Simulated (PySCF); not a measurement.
**C4H10BN (SMILES CB1CCCN1): properties at several levels of theory**

```
quantity                         value                 level  conditions
--------------------------  ----------  --------------------  ----------
dipole moment                   0.94 D   HF/def2-TZVP, PySCF         [1]
dipole moment                   1.11 D  PBE/def2-TZVP, PySCF         [1]
highest occupied level       -10.35 eV   HF/def2-TZVP, PySCF         [1]
highest occupied level        -5.91 eV  PBE/def2-TZVP, PySCF         [1]
mean static polarisability  63.1 bohr³   HF/def2-TZVP, PySCF         [1]
mean static polarisability  70.2 bohr³  PBE/def2-TZVP, PySCF         [1]
orbital gap                   13.50 eV   HF/def2-TZVP, PySCF         [1]
orbital gap                    6.04 eV  PBE/def2-TZVP, PySCF         [1]
```

[1] gas phase, geometry PBE0-D3(BJ)/def2-SVP.

Each value carries the errors of the level beside it; levels differ from row to row.
